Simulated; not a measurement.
# Rb₂PtCl₆, first-principles data

Rb₂PtCl₆:
```cif
data_Cl6PtRb2
_chemical_formula_sum 'Rb2 Pt1 Cl6'
_space_group_name_H-M_alt 'P 1'
_space_group_IT_number 1
_cell_length_a 7.06201
_cell_length_b 7.06201
_cell_length_c 7.06201
_cell_angle_alpha 60.000
_cell_angle_beta 60.000
_cell_angle_gamma 60.000
loop_
_space_group_symop_operation_xyz
  'x, y, z'
loop_
_atom_site_label
_atom_site_type_symbol
_atom_site_fract_x
_atom_site_fract_y
_atom_site_fract_z
_atom_site_occupancy
Rb1 Rb 0.25000 0.25000 0.25000 1
Rb2 Rb 0.75000 0.75000 0.75000 1
Pt1 Pt 0.00000 0.00000 0.00000 1
Cl1 Cl 0.76617 0.23383 0.76617 1
Cl2 Cl 0.23383 0.76617 0.23383 1
Cl3 Cl 0.76617 0.23383 0.23383 1
Cl4 Cl 0.23383 0.76617 0.76617 1
Cl5 Cl 0.76617 0.76617 0.23383 1
Cl6 Cl 0.23383 0.23383 0.76617 1
```

Space group Fm-3m (No. 225); conventional cell a = b = c = 9.9872 Å, α = β = γ = 90.00°.

Method: r²SCAN in a plane-wave PAW code. The cell and atoms are relaxed at this level. Other levels are named where they apply.

Cell and energy:

```yaml
volume_per_atom: 27.67 Å³
density: 3.86 g/cm³
Formation energy from the elements (no fitted shifts): -137 kJ/mol of atoms
```

Electronic structure:

```yaml
band_gap: 2.14 eV (direct)
valence_band_maximum: at X
conduction_band_minimum: at X (3 equivalent valleys)
electron_effective_mass: 0.66, 0.80, 0.80 mₑ (principal values)
Electron effective mass with spin–orbit coupling: 0.69, 0.83, 0.83 mₑ (principal values)
Hole effective mass with spin–orbit coupling: 2.2, 4.4, 4.4 mₑ (principal values)
HSE06 gap on the r²SCAN cell: 3.26 eV
Gap with spin–orbit coupling: 1.99 eV
```

Mechanics:

```yaml
Bulk modulus (Birch–Murnaghan fit): 15.1 GPa
Pressure derivative B′: 6.9
```

Charges:

```yaml
bader_charges: Rb +0.88, Pt +1.07, Cl -0.47 e
```

The workflow started from a Materials Project entry (that database holds measured and hypothetical structures alike); the Crystallography Open Database files this formula in space group No. 225, but the cells were not matched. Whether it is the stable phase at ambient conditions was not checked. Symmetry was held in the r²SCAN relaxation; whether a distortion lowers the energy is not shown. The run is not spin-polarised. The references are the lowest solids computed at this level, not always the standard phases (solids in place of the gases). Scalar-relativistic: spin–orbit coupling is off unless named, which matters more the heavier the elements.

Potentials: the later of the program's two PAW sets.
